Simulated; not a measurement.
How far is this BP from the hull?

Theory: DFT PBE, scalar-relativistic, plane waves, PAW. All cells share a 420 eV cutoff and Γ-centred k meshes spaced at most about 0.3 Å⁻¹ (about 0.25 or finer for metals, 2π included). No spin polarisation.

The zero of energy is the elements' standard structures at the same level; no fitted shifts are applied. The references include black phosphorus.

All energies are static (0 K, no zero-point motion). The reference form of P is held partly by dispersion forces, which this level lacks.

The competitors are the elements and 2 reference phases of this chemical system (from databases or known types: B6P, BP), relaxed at the same level; other known phases may be missing.

The candidate was reached from: 3-connected net, two elements alternating.

Space group P6_122 (No. 178). a = 5.059 Å, b = 5.059 Å, c = 9.744 Å, α = 90.00°, β = 90.00°, γ = 120.00°
```tsv
atom	site	symmetry	x	y	z
B	6b	..2	0.8445	0.4223	0.0833
P	6b	..2	0.6315	0.2629	0.2500
```

Question: Where does it stand against these competitors?

Answer: Not the lowest form: another structure of the same formula lies lower. Its formation energy is 0.335 eV/atom. The lowest competing phase at this composition is this:

```
phase      space group             source  share of atoms  ΔE_f (eV/atom)
   BP  F-43m (No. 216)  Materials Project          1.0000          -0.429
```

The candidate lies 0.76 eV/atom above this phase. The candidate matches no cell in the subsets of the Crystallography Open Database and the Materials Project at hand. A phase this far over the hull is unlikely to be made. Shaken at random and relaxed again it fell by 0.57 eV/atom, so it probably isn't a firm minimum.
